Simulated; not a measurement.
RbHoSe$_{2}$:
```yaml
crystal:
  lattice:
    - [2.08805, 1.20554, 7.82891]
    - [-2.08805, 1.20554, 7.82891]
    - [0.00000, -2.41107, 7.82891]
  atoms:
    - { symbol: Se, position: [0.23178, 0.23178, 0.23178], spin: 0.1 }
    - { symbol: Se, position: [0.76822, 0.76822, 0.76822], spin: 0.1 }
    - { symbol: Ho, position: [0.50000, 0.50000, 0.50000], spin: 3.7 }
    - { symbol: Rb, position: [0.00000, 0.00000, 0.00000] }
```

Relaxed with PBEsol.

Q: Tabulate the valence density and the electron localisation function along the shortest Se–Ho contact (2.86 Å), plane-wave PAW PBEsol.

A: 

| distance from Se (Å) | density (e/Å³) | ELF |
|---|---|---|
| 0.29 | 21.68 | 0.24 |
| 0.43 | 9.53 | 0.46 |
| 0.57 | 3.73 | 0.66 |
| 0.71 | 1.58 | 0.77 |
| 0.86 | 0.87 | 0.81 |
| 1.00 | 0.62 | 0.80 |
| 1.14 | 0.45 | 0.76 |
| 1.28 | 0.34 | 0.61 |
| 1.43 | 0.28 | 0.33 |
| 1.57 | 0.29 | 0.17 |
| 1.71 | 0.39 | 0.20 |
| 1.86 | 0.67 | 0.38 |
| 2.00 | 1.35 | 0.61 |
| 2.14 | 2.89 | 0.76 |
| 2.28 | 6.06 | 0.81 |
| 2.43 | 11.78 | 0.79 |
| 2.57 | 20.08 | 0.65 |

The density is the valence pseudo-density with augmentation charge, so density and ELF within about 1 Å of a nucleus are not all-electron values.

Space group R-3m. The workflow started from an entry of the Crystallography Open Database (COD, 273 K). Whether it is the stable phase at ambient conditions was not checked. The cell was relaxed with PBEsol under the symmetry of its start; its stability against distortions is not shown here. The final state is ferromagnetic, the only order run, not a proven ground state. The cell computed holds one magnetic atom, so no antiferromagnetic order was within reach. Caveat: open 4f shells can settle in a state that is not the lowest. No Hubbard U is applied. Scalar-relativistic: spin–orbit coupling is off unless named, which matters more the heavier the elements.

Potentials: the later of the program's two PAW sets.
